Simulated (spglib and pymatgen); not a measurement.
Simulated powder pattern, Co Kα, λ = 1.79026 Å (kinematic, ideal powder, no thermal factors, no anomalous dispersion; the 14 strongest lines at most, above 1 %, up to 2θ = 90°):

```json
[
 {"2θ (°)": "33.39", "I/Imax (%)": "39"},
 {"2θ (°)": "38.75", "I/Imax (%)": "96"},
 {"2θ (°)": "43.54", "I/Imax (%)": "54"},
 {"2θ (°)": "47.94", "I/Imax (%)": "45"},
 {"2θ (°)": "55.96", "I/Imax (%)": "50"},
 {"2θ (°)": "66.75", "I/Imax (%)": "100"},
 {"2θ (°)": "70.14", "I/Imax (%)": "16"},
 {"2θ (°)": "73.46", "I/Imax (%)": "17"},
 {"2θ (°)": "76.72", "I/Imax (%)": "23"}
]
```

Task: Which structure gives this pattern?
A. FeS2, Pa-3 (No. 205), a = b = c = 5.3968 Å, α = β = γ = 90.00°
B. FeS, P4/nmm, origin choice 1 (No. 129), a = b = 3.5924 Å, c = 5.2683 Å, α = β = γ = 90.00°
C. BeS, F-43m (No. 216), a = b = c = 4.8703 Å, α = β = γ = 90.00°
D. MgS, Fm-3m (No. 225), a = b = c = 5.2088 Å, α = β = γ = 90.00°

Result: A, FeS2, Pa-3 (No. 205), a = b = c = 5.3968 Å, α = β = γ = 90.00°

Other candidates: BeS, DFT-relaxed, Materials Project mp-422; MgS, DFT-relaxed, Materials Project mp-1315; FeS, DFT-relaxed, Materials Project mp-505531.

Structure: Materials Project mp-226, relaxed with DFT. (spglib and pymatgen; tolerance 0.01 Å.)
